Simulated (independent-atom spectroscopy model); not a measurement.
Simulated ion backscattering from a thin film (Rutherford cross sections with L'Ecuyer screening, mean atomic weights, no energy loss or resonances); ideal resolution, and atoms about as light as the ion give no peak. Conditions: 1 MeV ⁴He ions, scattering angle 160°.

Question: Which composition gives this spectrum?

| energy (keV) | relative intensity |
| --- | --- |
| 560 | 7.8 |
| 864 | 100.0 |
| 895 | 79.1 |

In this model the signal per atom, relative to the largest, is 0.0492 for the peak at 560, 0.632 for the peak at 864, 1.00 for the peak at 895.

A. CeAl₄Pd
B. CeAlPd
C. CeAl₂Pd₂
D. CeAl₆Pd

Answer: C. Assignments: 560 Al, 864 Pd, 895 Ce. Intensity over signal per atom gives Al 7.8/0.0492 ≈ 160, Pd 100.0/0.632 ≈ 160, Ce 79.1/1.00 ≈ 79, in the ratio 2 : 2 : 1.
